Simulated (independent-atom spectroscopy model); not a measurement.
Calculated: angle-resolved photoelectron peak ratio of a uniform film on a substrate, with effective attenuation lengths from TPP-2M inelastic mean free paths (nominal band gaps) corrected for elastic scattering by the single-scattering albedo, Dirac-Hartree-Slater cross sections, magic-angle geometry in the dipole approximation. Angles are from the surface normal. Film ZrN (6.33 g/cm³) on SrTiO₃ (5.12 g/cm³), photon energy 1486.7 eV, peaks Zr 3p3/2 (film) and O 1s (substrate).

Attenuation lengths: 1.74 nm for the film peak in the film, 1.48 nm for the substrate peak in the film and 1.58 nm in the substrate.

Q: The model is R = R∞·[1 − exp(−d/(L_f cos θ))]/exp(−d/(L_s cos θ)), with L_f and L_s the lengths of the film and substrate peaks in the film, and R∞ = 1.390 the ratio of the two bulk signals. How thick is the film?

```
emission angle (°)  film/substrate ratio
                 0                 0.536
                10                 0.546
                20                 0.579
                30                 0.640
                40                 0.748
                45                 0.831
                50                 0.943
                55                  1.10
```

A: d = 0.54 nm. At normal emission 1 − exp(−d/L_f) = 0.267 and exp(−d/L_s) = 0.694, which gives R ≈ 0.536.
